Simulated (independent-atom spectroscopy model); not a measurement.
## X-ray reflectivity of VO₂ / MgO

Model calculation of the specular X-ray reflectivity by Parratt recursion with Névot-Croce roughness and Henke factors; no beam divergence or background; θ is the grazing angle of incidence, not 2θ. Photon energy 8047.8 eV; layers from the top.

```csv
layer,density (g/cm³),thickness (nm),roughness of its top (nm)
VO₂,4.23,11.2,0.73
MgO,3.58,substrate,0.69
```

```
θ (°)  log₁₀ R
  0.1    -0.02
 0.15    -0.03
  0.2    -0.05
 0.25    -0.08
  0.3    -0.58
 0.35    -1.02
  0.4    -1.44
 0.45    -1.86
  0.5    -2.19
 0.55    -2.37
  0.6    -2.48
 0.65    -2.60
  0.7    -2.77
 0.75    -2.99
  0.8    -3.23
 0.85    -3.44
  0.9    -3.57
 0.95    -3.63
    1    -3.69
 1.05    -3.80
  1.1    -3.96
 1.15    -4.17
  1.2    -4.38
 1.25    -4.54
  1.3    -4.62
 1.35    -4.66
  1.4    -4.73
 1.45    -4.85
  1.5    -5.02
 1.55    -5.24
  1.6    -5.44
 1.65    -5.58
  1.7    -5.63
 1.75    -5.68
  1.8    -5.76
 1.85    -5.89
  1.9    -6.09
 1.95    -6.32
    2    -6.53
 2.05    -6.65
```

The reflectivity stays below one half from 0.3° on. Away from its ends the grid shows no minima deeper than 0.02 in log₁₀ R, and log₁₀ R is -6.7 at 2.05°.
